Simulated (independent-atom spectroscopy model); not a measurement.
X-ray reflectivity of AlN / SrTiO₃

Simulated: specular X-ray reflectivity by Parratt recursion with Névot-Croce roughness and Henke factors; no beam divergence or background; θ is the grazing angle of incidence, not 2θ. Photon energy 10000 eV; layers from the top.

```csv
layer,density (g/cm³),thickness (nm),roughness of its top (nm)
AlN,2.94,3.7,0.8
SrTiO₃,5.12,substrate,0.98
```

(θ (°), log₁₀ R): (0.100, -0.01), (0.150, -0.01), (0.200, -0.03), (0.250, -0.17), (0.300, -1.31), (0.350, -1.98), (0.400, -2.58), (0.450, -3.20), (0.500, -3.79), (0.550, -3.98), (0.600, -3.88), (0.650, -3.82), (0.700, -3.81), (0.750, -3.86), (0.800, -3.95), (0.850, -4.06), (0.900, -4.20), (0.950, -4.37), (1.000, -4.55), (1.050, -4.75), (1.100, -4.97), (1.150, -5.21), (1.200, -5.47), (1.250, -5.73), (1.300, -6.00), (1.350, -6.26), (1.400, -6.49), (1.450, -6.69), (1.500, -6.85), (1.550, -6.99), (1.600, -7.12), (1.650, -7.26), (1.700, -7.41), (1.750, -7.58), (1.800, -7.76), (1.850, -7.95), (1.900, -8.16), (1.950, -8.37), (2.000, -8.60), (2.050, -8.84)

The reflectivity stays below one half from 0.3° on. Away from its ends the grid shows 1 minimum deeper than 0.02 in log₁₀ R, and log₁₀ R is -8.8 at 2.05°.
